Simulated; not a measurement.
Values for one crystal, relaxed and computed with PBEsol (plane waves, PAW); other levels are named.

- Volume per atom: 9.44 Å³
- Band gap: 7.59 eV (direct)
- Mechanical stability: stable (all eigenvalues of C positive)
- HSE06 gap on the PBEsol cell: 9.91 eV
- Zero-point energy: 62.1 meV/atom
- Hill bulk and shear moduli: 58.9 and 25.6 GPa
- Poisson's ratio: 0.31

Which of these materials gives this?
A. AgF2, Pbca (Ag on 4a, F on 8c)
B. LiF, P6_3/mmc (Li on 2d, F on 2c)
C. CaF2, fluorite
D. CaF2, Pnma (Ca on 4c, F on 4c, F on 4c)

B, LiF, P6_3/mmc (Li on 2d, F on 2c)

The start of the workflow was typed in or built on a structure type; neither database checked (COD, Materials Project) lists it. It is not the phase usual at ambient conditions (space group No. 225). Symmetry was held in the PBEsol relaxation; whether a distortion lowers the energy is not shown.

Potentials: the earlier of the program's two PAW sets. The files were generated under PBE; for other functionals the program regenerates the frozen cores, and for LDA and PBEsol the local potential too.
